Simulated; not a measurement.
Clean, relaxed (100) surface of ScAl, space group Pm-3m (No. 221) (top face towards +c; atoms held fixed, by place in the list: 1, 2, 3):

```xyz
6
Lattice="3.3791 0.0000 0.0000 0.0000 3.3791 0.0000 0.0000 0.0000 25.4477" Properties=species:S:1:pos:R:3 pbc="T T T"
Sc    1.6895    1.6895    8.5000
Al    0.0000    0.0000   10.1895
Sc    1.6895    1.6895   11.8791
Al    0.0000    0.0000   13.5778
Sc    1.6895    1.6895   15.2870
Al    0.0000    0.0000   16.8347
```

Theory: DFT PBE, scalar-relativistic, plane waves, PAW. Plane waves to 420 eV, a k mesh through Γ of 9×9×1 on the computed 6-atom cell and Gaussian smearing (0.10 eV); no spin polarisation. The cell repeats along c with a dipole correction in the vacuum.

The adsorption energy is E(slab + adsorbate) − E(slab) − E(free adsorbate, spin-polarised where open-shell). With the adsorbate the cell is lengthened along c to keep the vacuum.

(1) CO is put at the top (Al) at (0.00, 0.00) site, one adsorbate per 11.4 Å². What structure does it relax to?

Each end is the local minimum or symmetric point that its start leads to.

Results:

(1) E_ads = -0.60 eV. Contacts: C–Al 2.00 Å. Bonds within the adsorbate: C–O 1.15 Å.

```yaml
crystal:
  lattice:
    - [3.37910, 0.00000, 0.00000]
    - [0.00000, 3.37910, 0.00000]
    - [0.00000, 0.00000, 28.59775]
  atoms:
    - { symbol: Sc, position: [0.50000, 0.50000, 0.29723] }
    - { symbol: Al, position: [0.00000, 0.00000, 0.35631] }
    - { symbol: Sc, position: [0.50000, 0.50000, 0.41539] }
    - { symbol: Al, position: [0.00000, 0.00000, 0.47490] }
    - { symbol: Sc, position: [0.50000, 0.50000, 0.53583] }
    - { symbol: Al, position: [0.00000, 0.00000, 0.59498] }
    - { symbol: C, position: [0.00000, 0.00000, 0.66488] }
    - { symbol: O, position: [0.00000, 0.00000, 0.70516] }
```

Wall times, where recorded: PBE cell relaxation (2 atoms), 4.8 s on 2 threads; PBE relaxation (5 runs, 2 to 8 atoms), 21 s to 3.3 min each on one thread. They ran on AMD EPYC 7R43 (Zen 3) or Intel Xeon 6975P-C (Granite Rapids), where recorded. Launch command of the longest: `dft run input.yaml --threads 1 --pin off --max-ram 3072MiB --backend cpu --events-out ev --progress --plain --runs-dir out`. The times give a sense of scale, and aren't a controlled comparison. Some hosts were shared with other jobs. The program was a development build.
